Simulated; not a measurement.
CrCuO$_{2}$ (delafossite type, space group R-3m)

```xyz
4
Lattice="1.4819 0.8556 5.6401 -1.4819 0.8556 5.6401 0.0000 -1.7111 5.6401" Properties=species:S:1:pos:R:3 pbc="T T T"
Cu     0.0000     0.0000     0.0000
Cr     0.0000     0.0000     8.4602
O      0.0000     0.0000     1.8295
O      0.0000     0.0000    15.0910
```

In this cell atom 3 (O, nearest neighbour Cu at 1.829 Å; its periodic images, 3.0 Å or more away, move with it) is moved by s along Cartesian [110], unit vector (0.707, 0.707, 0.000); all other atoms and the cell stay fixed.

All values below come from PBEsol (plane waves to 420 eV, PAW, scalar-relativistic). k mesh 10×10×10 (Γ-centred), Fermi-Dirac smearing 0.05 eV. E stands for the smeared free energy. As the smearing reaches across the gap at some points, energies and forces of such displacements shift with the k mesh and the smearing. CrCuO2 is run spin-polarised and with no Hubbard U. CrCuO2 was relaxed with its symmetry unable to fall. Relaxed CrCuO2 ends ferromagnetic. Other magnetic orders were not checked, so this need not be the ground state. ΔE is measured from the undisplaced structure. The last digit holds for this mesh only.

```
s (Å)   ΔE (meV/cell)
------  -------------
-0.550         2282.6
-0.440       withheld
-0.330          718.5
-0.220          298.6
-0.110           70.1
0.000             0.0
0.110            62.8
0.220           238.5
0.330           508.3
0.440           849.7
0.550          1233.7
```

Question: Fit a polynomial form (powers 2, 3, 4) to the given rows and predict ΔE at s = -0.440.

Answer: Least squares on the 10 given rows: ΔE = (5562)·s² + (-3129)·s³ + (840.1)·s⁴, in meV/cell with s in Å; root-mean-square residual 5.02 meV/cell. At -0.440 the fit gives 1374.8 meV/cell; the calculation gives 1369.0 meV/cell, so the interpolation is off by 5.8 (+0.4 %). The quadratic term alone would give 1076.8 meV/cell.

(For displaced atoms, the force is minus the slope of the energy, and its curvature is a force constant, which sets phonon frequencies.)
